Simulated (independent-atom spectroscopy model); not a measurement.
# Data sheet for TbTl from an independent-atom model

Density 11.349 g/cm³ (from a cell in the Crystallography Open Database); formula mass 363 g/mol; mass fractions Tb 43.7 %, Tl 56.3 %.

**Neutron scattering length density.** Computed from tabulated neutron scattering lengths and cross sections; absorption goes as the wavelength, and magnetic scattering is left out.

Wavelength 0.5 Å.

```
Scattering length density                                : 3.03 × 10⁻⁶ Å⁻²
Critical q                                               : 0.0123 Å⁻¹
Absorption coefficient                                   : 0.140 cm⁻¹
Incoherent coefficient                                   : 0.00403 cm⁻¹
N × coherent cross section (no crystal structure)        : 0.311 cm⁻¹
1/e length, absorption and incoherent                    : 69.3 mm
X-ray scattering length density at Cu Kα (rₑNΣf₁, Henke) : 70.5 × 10⁻⁶ Å⁻²
```

**Ion backscattering.** Simulated ion backscattering from a thin film (Rutherford cross sections with L'Ecuyer screening, mean atomic weights, no energy loss or resonances); ideal resolution, and atoms about as light as the ion give no peak.

Conditions: 2 MeV ⁷Li ions, scattering angle 150°.

| energy (keV) | assignment | relative intensity | kinematic factor | cross section (b/sr) |
| --- | --- | --- | --- | --- |
| 1696 | Tb | 64.7 | 0.8480 | 13.8 |
| 1759 | Tl | 100.0 | 0.8797 | 21.3 |
